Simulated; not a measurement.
TaS$_{2}$:
```cif
data_S4Ta2
_chemical_formula_sum 'Ta2 S4'
_space_group_name_H-M_alt 'P63/mmc'
_space_group_IT_number 194
_space_group_name_Hall '-P 6c 2c'
_cell_length_a 3.26968
_cell_length_b 3.26968
_cell_length_c 11.98151
_cell_angle_alpha 90.000
_cell_angle_beta 90.000
_cell_angle_gamma 120.000
loop_
_atom_site_label
_atom_site_type_symbol
_atom_site_symmetry_multiplicity
_atom_site_Wyckoff_symbol
_atom_site_fract_x
_atom_site_fract_y
_atom_site_fract_z
_atom_site_occupancy
Ta1 Ta 2 c 0.33333 0.66667 0.25000 1
S1 S 4 f 0.66667 0.33333 0.12043 1
```

Relaxed with LDA.

Question: Decompose the optical modes at the zone centre into irreducible representations, and say which are infrared and Raman allowed.

Answer: Point group 6/mmm: Γ_opt = A1g + A2u + 2B1g + B2u + E1g + E1u + 2E2g + E2u. Infrared: A2u, E1u. Raman: A1g, E1g, E2g.

Question: Assign frequencies (DFPT, LDA (plane waves, PAW)).

Answer: E2g 18, B1g 48, E2u 229, E1g 232, E1u 292, E2g 296, A2u 356, B1g 377, B2u 391, A1g 400 cm⁻¹.

Subscripts of B labels follow the axes of the standard setting.

Space group P6_3/mmc. A made-up cell: these elements were put on the sites of a structure type; the Crystallography Open Database files this formula in space group No. 194, but the cells were not matched. It is not the phase usual at ambient conditions (space group No. 164). Symmetry was held in the LDA relaxation; of distortions, only those at the zone centre were tested. The run is not spin-polarised. A crystal of weakly bound layers computed without a dispersion correction: the cell and the soft elastic constants depend strongly on that. As this level gives no gap, phonon frequencies hold no LO–TO term and depend on the k-mesh and smearing (Fermi–Dirac, 0.1 eV here). Scalar-relativistic: spin–orbit coupling is off unless named, which matters more the heavier the elements.

Potentials: the later of the program's two PAW sets.
